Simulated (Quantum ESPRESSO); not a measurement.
Field gradients of Li2CO3 from the PAW reconstruction of the field gradient on a scalar-relativistic PBE ground state (a modified build of Quantum ESPRESSO, JTH datasets). The input of pw.x:

```
&CONTROL
  calculation = 'scf'
  prefix = 'x'
  pseudo_dir = './pseudo'
  outdir = './out'
  tprnfor = .true.
/
&SYSTEM
  ibrav = 0
  nat = 12
  ntyp = 3
  ecutwfc = 45
  ecutrho = 180
  occupations = 'fixed'
  nbnd = 32
/
&ELECTRONS
  conv_thr = 1e-11
/
ATOMIC_SPECIES
Li 6.940 Li.GGA_PBE-JTH.UPF
C 12.011 C.GGA_PBE-JTH.UPF
O 15.999 O.GGA_PBE-JTH.UPF
CELL_PARAMETERS angstrom
    4.179420000000    -2.486875000000     0.000000000000
    4.179420000000     2.486875000000     0.000000000000
   -2.596910000000     0.000000000000     5.623064000000
ATOMIC_POSITIONS crystal
Li     0.750780198500     0.644930524200     0.835619762300
Li     0.355069475800     0.249219801500     0.664380237700
Li     0.249219801500     0.355069475800     0.164380237700
Li     0.644930524200     0.750780198500     0.335619762300
C      0.932863588300     0.067136411700     0.250000000000
C      0.067136411700     0.932863588300     0.750000000000
O      0.675788027300     0.324211972700     0.250000000000
O      0.324211972700     0.675788027300     0.750000000000
O      0.211301617400     0.083404509200     0.313422350100
O      0.916595490800     0.788698382600     0.186577649900
O      0.788698382600     0.916595490800     0.686577649900
O      0.083404509200     0.211301617400     0.813422350100
K_POINTS automatic
6 6 4 0 0 0
```
The cell was made here from an entry of the Crystallography Open Database (unchecked): atoms relaxed with PBE in the measured cell (PBE without dispersion, pw.x of Quantum ESPRESSO, symmetry kept).  Stability against distortions was not tested.

Vzz is the sum of three terms, each taken along its main axis: the smooth valence density, the ions (nucleus and frozen core) with the augmentation charges of all other spheres, and the all-electron minus smooth density in the atom's own sphere. The split hangs on the datasets.  Cores are frozen. Against all-electron runs on small test molecules, this scheme's |Vzz| missed by +9 % on C, −2 to +6 % on O. Where η passes 0.9 the sign of Vzz means little.

| site | smooth valence density | ions and other spheres | own sphere | Vzz (a.u.) |
|---|---|---|---|---|
| C (atoms 5, 6) | 1.212 | -1.015 | … | … |
| O2 (atoms 9, 10, 11, 12) | -0.299 | 0.621 | … | … |

### Question
Complete the blanks.

### Answer

- C (atoms 5, 6), own sphere: 0.176
- C (atoms 5, 6), Vzz (a.u.): 0.374
- O2 (atoms 9, 10, 11, 12), own sphere: 0.970
- O2 (atoms 9, 10, 11, 12), Vzz (a.u.): 1.291
